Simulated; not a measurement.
# How far is this Li₇Bi from the hull?

The calculation used an electronic-structure code, DFT PBE, scalar-relativistic, plane waves, PAW. Settings: cutoff 420 eV, Γ-centred meshes spaced at most about 0.3 Å⁻¹, and about 0.25 Å⁻¹ or finer for metals (2π included), Gaussian smearing. No spin polarisation.

Energies over the elements count from the elements' standard structures at the same level, with no fitted energy shifts.

All energies are static (0 K, no zero-point motion). Spin–orbit coupling, which can matter for Bi, is left out.

The competitors are the elements and 2 reference phases of this chemical system (from databases or known types: Li3Bi, LiBi), relaxed at the same level; other known phases may be missing.

The candidate was reached from: MgPt7 type (Fm-3m).

```cif
data_structure
_symmetry_space_group_name_H-M 'Fm-3m'
_symmetry_Int_Tables_number 225
_cell_length_a 8.6055
_cell_length_b 8.6055
_cell_length_c 8.6055
_cell_angle_alpha 90.000
_cell_angle_beta 90.000
_cell_angle_gamma 90.000
_cell_volume 637.28
loop_
_atom_site_label
_atom_site_type_symbol
_atom_site_symmetry_multiplicity
_atom_site_Wyckoff_symbol
_atom_site_fract_x
_atom_site_fract_y
_atom_site_fract_z
_atom_site_occupancy
Li1 Li 24 d 0.00000 0.75000 0.75000 1
Li2 Li 4 b 0.50000 0.00000 0.00000 1
Bi1 Bi 4 a 0.00000 0.00000 0.00000 1
```

**Question.** Where does it stand against these competitors?

**Answer.** Not stable. Its formation energy is -0.186 eV/atom. The lowest competing mixture at this composition is this:

```tsv
phase	space group	source	share of atoms	ΔE_f (eV/atom)
Li	-	element	0.5000	-0.0036
Li3Bi	Fm-3m (No. 225)	Materials Project	0.5000	-0.547
```

The lowest database cell of Li (-0.0036) lies slightly below the reference, hence the non-zero entry.

The mixture lies at -0.275 eV/atom, and the candidate lies 89 meV/atom above it. The candidate matches no cell in the subsets of the Crystallography Open Database and the Materials Project at hand. It is metastable at best. Whether it is a true minimum wasn't tested by phonons.
